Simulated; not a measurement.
Formation energies at 0 K from DFT-LDA with PAW potentials, against the elements in the same set-up, with no fitted corrections:

```csv
phase,ΔH_f (eV/atom)
"ZrCu5, F-43m (Zr on 4a, Cu on 4d, Cu on 16e)",-0.140
"Zr2Cu, MoSi2 or CaC2 type",-0.126
"ZrCu, P2_1/m (Zr on 2e, Cu on 2e)",-0.142
```

Task: Is ZrCu, P2_1/m (Zr on 2e, Cu on 2e) stable against these phases and the elements?

Result: The lowest competing mixture is 0.67 Zr2Cu + 0.33 ZrCu5 (fractions of atoms) at -0.131 eV/atom, so it lies 12 meV/atom below it and is stable within this set. The full set behind this holds at least three quarters of the ordered compounds of these elements in the selection from the Crystallography Open Database that was checked; others could change the result. Zr7Cu10 is missing from the table: in experiment, ZrCu tends to decompose into it and Zr2Cu on cooling, so the result doesn't show that ZrCu is the ground state at this composition.

Standing as an ambient phase not checked: ZrCu, P2_1/m (Zr on 2e, Cu on 2e); ZrCu5, F-43m (Zr on 4a, Cu on 4d, Cu on 16e); Zr2Cu, MoSi2 or CaC2 type. All cells were relaxed under the symmetry of their starts (and spin orders); stability against distortions was not tested throughout. Rows with no word on spin ran without spin polarisation. Spin–orbit coupling is left out wherever it is not named.

Potentials: the later of the program's two PAW sets.

Formation energies count from the lowest solids of the elements computed at the same level: fcc Cu and, for Zr, the hexagonal ω phase (P6/mmm) rather than the hcp phase found at ambient conditions.
